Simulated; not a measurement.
BeO:
```
BeO
1.0
    2.69278     0.00000     0.00000
   -1.34639     2.33202     0.00000
    0.00000     0.00000     4.37264
Be O
2 2
Direct
  0.33333   0.66667   0.99990
  0.66667   0.33333   0.49990
  0.33333   0.66667   0.37760
  0.66667   0.33333   0.87760
```

This is the PBEsol-relaxed structure. Tensor components refer to the Cartesian frame of this cell.

Task: All from PBEsol in a plane-wave PAW code, unless another level is named. Estimate the bulk modulus (Birch–Murnaghan fit).

Result: 218 GPa.

Task: Next, the highest zone-centre frequency (without LO–TO term)?

Result: 871 cm⁻¹.

Task: Predict the zero-point energy.

Result: 114.8 meV/atom.

Task: And the vibrational entropy at 300 K?

Result: 7.2 J/(K·mol of atoms).

Task: Give the piezoelectric stress constants (proper, relaxed ions, C/m²).

Result: e15 = e24 = -0.09, e31 = e32 = -0.23, e33 = 0.38.

Space group P6_3mc (wurtzite). Symmetry was held in the PBEsol relaxation; phonons on a q-mesh show no instability.

Potentials: the earlier of the program's two PAW sets. The files were generated under PBE; for other functionals the program regenerates the frozen cores, and for LDA and PBEsol the local potential too.
